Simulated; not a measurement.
## Property card for two-dimensional Ru

Ru:
```xyz
1
Lattice="2.5523 0.0000 0.0000 -1.2762 2.2104 0.0000 0.0000 0.0000 26.0000" Properties=species:S:1:pos:R:3 pbc="T T F"
Ru     0.0000     0.0000    13.0000
```
The run is spin-polarised; directions of the spins, atom by atom: ↑.
The layer is periodic in x and y and isolated along z.

Method: r²SCAN+D4 in a plane-wave PAW code. Lattice and atoms are relaxed at this level; other levels are named.

### Structure

| Item | Result |
|---|---|
| In-plane lattice | a = 2.552 Å |
| Distance between the outermost nuclei | 0.00 Å |

### Electronic structure

| Property | Value |
|---|---|
| Electronic character | metallic |
| Work function | 5.38 eV |

### Magnetism

| Quantity | Result |
|---|---|
| Magnetic order | ferromagnetic |
| Net moment | 1.68 μB per atom |

Space group P6/mmm (flat triangular-type). The layer was typed in or built on a layer type; whether it exists free-standing was not checked. It is flat by the symmetry kept. The r²SCAN+D4 relaxation kept the symmetry of its start; whether a distortion lowers the energy is not shown. Magnetic state: ferromagnetic, chosen from 2 collinear starts compared on coarse meshes (ties went to the first, and starts can fall back to one state), not a proven ground state. Other orbital occupations within this spin state were not tried. The pairwise dispersion correction was not fitted to metals.

Potentials: the later of the program's two PAW sets.
